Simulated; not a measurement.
Input and command of a calculation (plane waves; scalar-relativistic PAW potentials unless the input names others):

```yaml
crystal:
  lattice:
    - [2.8581046065, 0.0, 0.0]
    - [0.0, 2.8581046065, 0.0]
    - [0.0, 0.0, 2.8580595085]
  atoms:
    - { symbol: V, position: [0.0, 0.0, 0.0259490824], spin: 0.64 }
    - { symbol: Co, position: [0.5, 0.5, 0.5259463511], spin: 1.33 }
basis:
  ecutwfc: 420
kpoints:
  mp_grid: { grid: [12, 12, 12] }
hamiltonian:
  xc: pbesol
scf:
  occupations: { method: gaussian, width: 0.1 }
  max_iter: 100
output:
  forces: true
  eigenvalues: true
  stress: true
magnetization:
  spin_polarized: many
```

```bash
dft run input.yaml --threads 1 --pin off --max-ram 2560MiB --backend cpu --events-out ev --progress --plain --runs-dir out
```

Q: What is wrong with this input?

A: The program refuses it, because of a value of the wrong type (magnetization.spin_polarized: true → "many"). With the sound run's settings it is accepted.

Abridged log:
```
Error: YAML parse error: error: line 23 column 19: invalid boolean (strict mode expects true/false)
  --> <input>:23:19
   |
21 |   stress: true
22 | magnetization:
23 |   spin_polarized: many
   |                   ^ invalid boolean (strict mode expects true/false)
```